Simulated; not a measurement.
## Ca$_{3}$Mg: distorted cells

Theory: DFT PBEsol, scalar-relativistic, plane waves, PAW.

Plane waves to 420 eV, a k mesh through Γ of 10×10×10 on the computed 4-atom cell and Gaussian smearing (0.10 eV); no spin polarisation.

Reference cell:

```yaml
crystal:
  lattice:
    - [-2.64164, 2.64164, 5.29584]
    - [2.64164, -2.64164, 5.29584]
    - [2.64164, 2.64164, -5.29584]
  atoms:
    - { symbol: Ca, position: [0.50000, 0.50000, 0.00000] }
    - { symbol: Ca, position: [0.25000, 0.75000, 0.50000] }
    - { symbol: Ca, position: [0.75000, 0.25000, 0.50000] }
    - { symbol: Mg, position: [0.00000, 0.00000, 0.00000] }
```

Each variant moves atoms of this cell by the vectors given, if any (Å), and then applies a symmetric strain (tensor components, Cartesian axes). The reference cell isn't relaxed at this level. Energies are per atom at zero smearing, counted from the lowest variant. Pressure is positive in compression.

1. strain (xx yy zz yz xz xy, %) -6.21 -6.21 2.79 0.00 0.00 0.00
2. no strain; moves: Ca3 (0.375, 0.000, 0.000)
3. strain (xx yy zz yz xz xy, %) -2.70 -3.87 -0.28 0.00 0.00 0.00; moves: Ca1 (0.000, 0.000, -0.169); Ca2 (0.000, 0.000, 0.312); Ca3 (0.000, 0.000, -0.310); Mg4 (0.000, 0.000, 0.167)

```tsv
result	ΔE (meV/atom)	P (GPa)	largest force (eV/Å)
A	41.1	0.83	0.65
B	0.0	1.24	0.00
C	36.0	-0.58	0.97
```

Which variant gave which result?

A is 3, B is 1, C is 2. The pressure falls as the cell grows: from the smallest volume to the largest the variants are 1, 3, 2.

Timing: 3 timed runs behind this (PBEsol single point; inputs of 4 atoms) took 14 to 45 s of wall time each, on one thread (processor not recorded). Launch command: `dft run input.yaml --threads 1 --pin off --max-ram 1331MiB --backend cpu --events-out ev --progress --plain --runs-dir out`. The program was a development build.
